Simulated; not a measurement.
GaBi:
```
CELL_PARAMETERS angstrom
      2.12026     1.22413     3.46446
     -2.12026     1.22413     3.46446
      0.00000    -2.44826     3.46446
ATOMIC_POSITIONS crystal
  Ga 0.00000 0.00000 0.00000
  Bi 0.50000 0.50000 0.50000
```

Relaxed with PBE. Special points in fractions of this cell's reciprocal vectors: Γ (0.000, 0.000, 0.000); T (0.500, 0.500, 0.500); H2 (0.750, 0.250, 0.500); H0 (0.500, -0.250, 0.250); L (0.500, 0.000, 0.000); S0 (0.375, -0.375, 0.000); S2 (0.625, 0.000, 0.375); F (0.500, 0.000, 0.500).

List the band energies nearest the Fermi level at these points for PBE (plane waves, PAW).

In eV from the Fermi level; about four levels below and three above (degenerate sets whole), none deeper than 8.9 eV; points with the same levels are listed once.

```csv
k,below,above
Γ,-2.03,0.19 0.20 0.20
T,-7.06,0.58 0.58 1.91
H2,-5.64 -3.68 -3.67,1.98 2.81 6.70 6.70
L,-7.06,0.57 0.57 1.91
S0,-5.79 -4.14 -1.53 -0.85,5.43 5.90 6.27
F,-4.65 -4.34 -2.16 -2.15,3.33 8.17 8.17
```

Space group Fm-3m (rock salt). A made-up cell: these elements were put on the sites of a structure type; neither database checked (COD, Materials Project) lists it. Whether it is the stable phase at ambient conditions was not checked. The PBE relaxation kept the symmetry of its start; its stability against distortions is not shown here. Point labels and valley counts follow the cell and symmetry of the run, lower than the named group. Spin–orbit coupling is left out wherever it is not named.

Potentials: the later of the program's two PAW sets.
